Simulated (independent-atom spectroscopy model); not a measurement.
## Rb₂PdC₂: microprobe k-ratios

Material: Rb₂PdC₂, density 3.806 g/cm³ (from a cell in the Crystallography Open Database). k-ratios are calculated against notional pure-element standards by Monte Carlo with 8000 tracks; absorption is included, secondary fluorescence is not, and H to Be give no line. Absorption of lines under 1 keV comes from tables that are poor there, so their k-ratios are uncertain by tens of per cent; lines near an edge of the matrix are ill-defined too.

Beam 10 keV at normal incidence, take-off angle 40°.

| line | mass share (%) | k-ratio | k / mass fraction | escaping fraction | mean depth (nm) |
| --- | --- | --- | --- | --- | --- |
| Rb Lα | 56.7 | 0.528 | 0.93 | 0.85 | 230 |
| Pd Lα | 35.3 | 0.309 | 0.88 | 0.88 | 210 |
| C Kα | 8.0 | 0.0257 | 0.32 | 0.15 | 270 |

Run: 0.38 s of CPU time on 1 thread of Intel(R) Xeon(R) Processor @ 2.60GHz (shared host), peak memory 0.87 GiB. The time includes the standards where they had not yet been cached.
